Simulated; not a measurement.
Consider the following.

MnCo:
```
CELL_PARAMETERS angstrom
      2.84109     0.00000     0.00000
      0.00000     2.84109     0.00000
      0.00000     0.00000     2.84109
ATOMIC_POSITIONS crystal
  Mn 0.00000 0.00000 0.00000
  Co 0.50000 0.50000 0.50000
```
The run is spin-polarised.

This is the r²SCAN-relaxed structure.

All from r²SCAN (plane waves, PAW), unless another level is named. Estimate the magnetic order.

ferromagnetic.

Space group Pm-3m (CsCl type). The first step of the workflow began from a Materials Project structure, measured or hypothetical; the Crystallography Open Database copy checked does not list it. With Mn and Co taken as one species the cell has the higher symmetry Im-3m, so it may be an ordered model of a mixed-site phase. Its standing as an ambient phase is unchecked. The cell was relaxed with r²SCAN under the symmetry of its start; its stability against distortions is not shown here. Spin order of the final state: ferromagnetic, chosen from 5 collinear starts compared on coarse meshes (ties went to the first, and starts can fall back to one state), not a proven ground state. Other orbital occupations within this spin state were not tried. For itinerant 3d metals, meta-GGAs of the SCAN family and hybrids are commonly reported to give too large moments.

Potentials: the later of the program's two PAW sets.
